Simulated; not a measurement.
## Li₃Mg: what symmetry allows forces and stress to be

```yaml
crystal:
  lattice:
    - [-0.13716, 3.22500, 3.22500]
    - [3.22500, -0.13716, 3.22500]
    - [3.22500, 3.22500, -0.13716]
  atoms:
    - { symbol: Li, position: [0.27977, 0.27977, 0.27977] }
    - { symbol: Li, position: [0.50000, 0.50000, 0.50000] }
    - { symbol: Li, position: [0.72023, 0.72023, 0.72023] }
    - { symbol: Mg, position: [0.00000, 0.00000, 0.00000] }
```

Method: DFT PBEsol, scalar-relativistic, plane waves, PAW.

Cutoff 420 eV; k points 9×9×9 on the computed 4-atom cell (Γ-centred); Gaussian smearing, width 0.10 eV; no spin polarisation.

This distorted cell has space group R-3m, with 12 operations.

Problem. Without a calculation: in which directions can each atom feel a force?

Solution. A force must be left unchanged by every operation that keeps its atom in place, so it lies in the space that those operations leave fixed. Atoms that the group maps onto each other feel forces of one size.
| atom | site symmetry | operations at the site | equivalent to atom | allowed force (Cartesian) |
| --- | --- | --- | --- | --- |
| Li1 | 3m | 6 | 1 | along (0.58, 0.58, 0.58) |
| Li2 | -3m | 12 | 2 | none |
| Li3 | 3m | 6 | 1 | along (0.58, 0.58, 0.58) |
| Mg4 | -3m | 12 | 4 | none |

That leaves 1 independent force component of 12. A relaxation in this cell that keeps the symmetry moves the atoms in these directions alone.

Problem. And the stress tensor?

Solution. It must be invariant under the point group, which leaves 2 independent components: xx = yy, xx = zz, yy = zz, yz = xz, yz = xy, xz = xy.

Problem. Do the computed values obey this?

Solution. Yes. Forces (eV/Å):
```
Li1 -0.497 -0.497 -0.497
Li2  0.000  0.000  0.000
Li3  0.497  0.497  0.497
Mg4  0.000  0.000  0.000
```

Stress (GPa, compression positive, xx yy zz yz xz xy): 3.36 3.36 3.36 0.23 0.23 0.23. The program imposes the same operations on density, forces and stress, so this confirms the analysis and is no independent test of the calculation.

Cost: the PBEsol single point behind this (4 atoms in its input) needed 3.1 s of wall time on one thread (processor not recorded). Command: `dft run input.yaml --threads 1 --pin off --max-ram 1331MiB --backend cpu --events-out ev --progress --plain --runs-dir out`. The program was a development build.
